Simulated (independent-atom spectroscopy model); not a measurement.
## X-ray reflectivity of Co / InP

Calculated: specular X-ray reflectivity by Parratt recursion with Névot-Croce roughness and Henke factors; no beam divergence or background; θ is the grazing angle of incidence, not 2θ. Photon energy 10000 eV; layers from the top.

```tsv
layer	density (g/cm³)	thickness (nm)	roughness of its top (nm)
Co	7.7	54.9	0.32
InP	4.81	substrate	0.51
```

(θ (°), log₁₀ R): (0.060, -0.02), (0.070, -0.02), (0.080, -0.02), (0.090, -0.03), (0.100, -0.03), (0.110, -0.03), (0.120, -0.03), (0.130, -0.04), (0.140, -0.04), (0.150, -0.05), (0.160, -0.05), (0.170, -0.05), (0.180, -0.06), (0.190, -0.06), (0.200, -0.07), (0.210, -0.08), (0.220, -0.08), (0.230, -0.09), (0.240, -0.10), (0.250, -0.11), (0.260, -0.13), (0.270, -0.15), (0.280, -0.17), (0.290, -0.21), (0.300, -0.28), (0.310, -0.39), (0.320, -0.53), (0.330, -0.68), (0.340, -0.80), (0.350, -0.88), (0.360, -1.03), (0.370, -1.12), (0.380, -1.12), (0.390, -1.22), (0.400, -1.39), (0.410, -1.42), (0.420, -1.38), (0.430, -1.44), (0.440, -1.62), (0.450, -1.73), (0.460, -1.66), (0.470, -1.62), (0.480, -1.72), (0.490, -1.91), (0.500, -1.99), (0.510, -1.89), (0.520, -1.84), (0.530, -1.92), (0.540, -2.11), (0.550, -2.23)

The reflectivity stays below one half from 0.31° on. Away from its ends the grid shows 3 minima deeper than 0.02 in log₁₀ R, and log₁₀ R is -2.2 at 0.55°.
